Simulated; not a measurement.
The start is a generated cell, BaTiO3 built in the LiNbO3 structure type. Cell shape, volume and atoms are optimised at zero target pressure with r2SCAN (plane waves to 500 eV, PAW, scalar-relativistic).

Input:
Input:
```yaml
crystal:
  lattice:
    - [2.9333861, 1.6935912, 5.164551]
    - [-2.9333861, 1.6935912, 5.164551]
    - [0, -3.3871825, 5.164551]
  atoms:
    - { symbol: Ba, position: [0.7125, 0.7125, 0.7125] }
    - { symbol: Ba, position: [0.2125, 0.2125, 0.2125] }
    - { symbol: Ti, position: [0.9872, 0.9872, 0.9872] }
    - { symbol: Ti, position: [0.4872, 0.4872, 0.4872] }
    - { symbol: O, position: [0.63737, 0.85907, 0.25357] }
    - { symbol: O, position: [0.85907, 0.25357, 0.63737] }
    - { symbol: O, position: [0.25357, 0.63737, 0.85907] }
    - { symbol: O, position: [0.75357, 0.35907, 0.13737] }
    - { symbol: O, position: [0.35907, 0.13737, 0.75357] }
    - { symbol: O, position: [0.13737, 0.75357, 0.35907] }
basis: { ecutwfc: 500, ecutrho_ratio: 4, xc_grid: 4, fft_grid_basis: typed }
kpoints: { mp_grid: { grid: [7, 7, 7] } }
hamiltonian:
  xc: r2scan
  dispersion: none
  pseudopotentials: { kind: paw }
scf: { occupations: { method: fermi_dirac, width: 0.05 } }
relax: { f_tol: 0.01, max_steps: 100, cell: { stress_tol: 0.02 } }
output: { forces: true, stress: true }
```

* **Initial pressure**: -10.5 GPa (negative: the cell is under tension)
* **Largest initial force**: 3.62 eV/Å, on O5, O6, O7, O8, O9, O10 (atoms numbered as listed)
* **Outcome**: The space group goes from R3c (No. 161) to R3m (No. 160), with 5 atoms in the primitive cell
* **Volume change**: -15.4 %, from 15.39 to 13.03 Å³/atom
* **Shortest distances (start → end)**: The closest pairs of elements (up to four, under 3.6 Å), start → end: O–Ti 2.13 → 1.87 Å; Ba–O 2.36 → 2.78 Å; O–O 3.11 → 2.79 Å; Ba–Ti 3.49 → 3.40 Å
* **Band gap at the end**: 2.87 eV, indirect (valence top at T, conduction bottom at Γ) (no spin-orbit coupling)
* **Optimiser moves**: 9

The end point of the relaxation:

Space group R3m, hexagonal axes (No. 160); a = 5.680 Å, b = 5.680 Å, c = 6.994 Å, α = 90.00°, β = 90.00°, γ = 120.00°

| atom | site | symmetry | x | y | z |
|---|---|---|---|---|---|
| Ba | 3a | 3m | 0.0000 | 0.0000 | 0.4728 |
| Ti | 3a | 3m | 0.0000 | 0.0000 | 0.9594 |
| O | 9b | .m | 0.3397 | 0.1699 | 0.1557 |
(The calculation used a cell of 5 atoms; values per cell refer to that cell.)

No spin polarisation in the result.

The run could not lose the symmetry of its start; a randomly shaken copy of 10 atoms returns to this structure.

The first start was generated by placing the elements on the sites of a structure type. A measured structure of BaTiO3 has the same space group, R3m (No. 160); the sites were not compared with it. Another known form has space group No. 99.
